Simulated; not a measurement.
C:
```
C
1.0
    1.25160     0.72261     6.21281
   -1.25160     0.72261     6.21281
    0.00000    -1.44522     6.21281
C
6
Direct
  0.73567   0.73567   0.73567
  0.81935   0.81935   0.81935
  0.18065   0.18065   0.18065
  0.26433   0.26433   0.26433
  0.95879   0.95879   0.95879
  0.04121   0.04121   0.04121
```

Relaxed with PBEsol. Special points in fractions of this cell's reciprocal vectors: Γ (0.000, 0.000, 0.000); T (0.500, 0.500, 0.500); H2 (0.824, 0.176, 0.500); H0 (0.500, -0.176, 0.176); L (0.500, 0.000, 0.000); S0 (0.338, -0.338, 0.000); S2 (0.662, 0.000, 0.338); F (0.500, 0.000, 0.500).

Problem. List the band energies nearest the valence-band maximum at these points for DFT-PBEsol with PAW potentials.

Solution. In eV from the valence-band maximum; about four levels below and three above (degenerate sets whole), none deeper than 8.9 eV; points with the same levels are listed once.

| k | below | above |
|---|---|---|
| Γ | -2.46 -2.46 -0.33 0.00 0.00 | 5.14 5.14 5.40 |
| T | -1.12 -1.12 -1.00 -1.00 | 6.19 6.19 6.62 6.62 |
| H2 | -7.94 -6.86 -5.32 -4.57 | 4.67 7.36 9.02 |
| L | -5.89 -5.82 -4.43 -3.07 | 5.07 5.10 5.61 |
| S0 | -8.05 -6.57 -5.55 -4.56 | 4.63 7.50 8.21 |
| F | -6.03 -4.23 -4.19 -4.00 | 4.43 6.12 6.89 |

Space group R-3m. The start of the workflow was typed in or built on a structure type; the Crystallography Open Database files this formula in space group No. 166, but the cells were not matched. It is not the phase usual at ambient conditions (space group No. 194, 227). The cell was relaxed with PBEsol under the symmetry of its start; of distortions, only those at the zone centre were tested.

Potentials: the later of the program's two PAW sets.
